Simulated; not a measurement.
Si5Mo and its competing phases

Theory: DFT PBE, scalar-relativistic, plane waves, PAW. All cells share a 420 eV cutoff and Γ-centred k meshes spaced at most about 0.3 Å⁻¹ (about 0.25 or finer for metals, 2π included). No spin polarisation.

Energies over the elements count from the elements' standard structures at the same level, with no fitted energy shifts.

Temperature and zero-point effects are left out.

The competitors are the elements and 5 reference phases of this chemical system (from databases or known types: Si2Mo, Si2Mo3, Si3Mo5, SiMo, SiMo3), relaxed at the same level; other known phases may be missing.

The candidate was reached from: YFe5 type (P6/mmm).

```yaml
crystal:
  lattice:
    - [4.73574, 0.00000, 0.00000]
    - [-2.36787, 4.10127, 0.00000]
    - [0.00000, 0.00000, 4.63191]
  atoms:
    - { symbol: Si, position: [0.50000, 0.00000, 0.50000] }
    - { symbol: Si, position: [0.50000, 0.50000, 0.50000] }
    - { symbol: Si, position: [0.00000, 0.50000, 0.50000] }
    - { symbol: Si, position: [0.33333, 0.66667, 0.00000] }
    - { symbol: Si, position: [0.66667, 0.33333, 0.00000] }
    - { symbol: Mo, position: [0.00000, 0.00000, 0.00000] }
```

**Question.** Where does it stand against these competitors?

**Answer.** Not stable. Its formation energy is 0.631 eV/atom. The lowest competing mixture at this composition is this:

| phase | space group | source | share of atoms | ΔE_f (eV/atom) |
| --- | --- | --- | --- | --- |
| Si | - | element | 0.5000 | -0.0007 |
| Si2Mo | I4/mmm (No. 139) | COD | 0.5000 | -0.494 |

The lowest database cell of Si (-0.0007) lies slightly below the reference, hence the non-zero entry.

The mixture lies at -0.247 eV/atom, and the candidate lies 0.88 eV/atom above it. The candidate matches no cell in the subsets of the Crystallography Open Database and the Materials Project at hand. A phase this far over the hull is unlikely to be made. It holds Si–Si nets (shortest 2.37 Å).
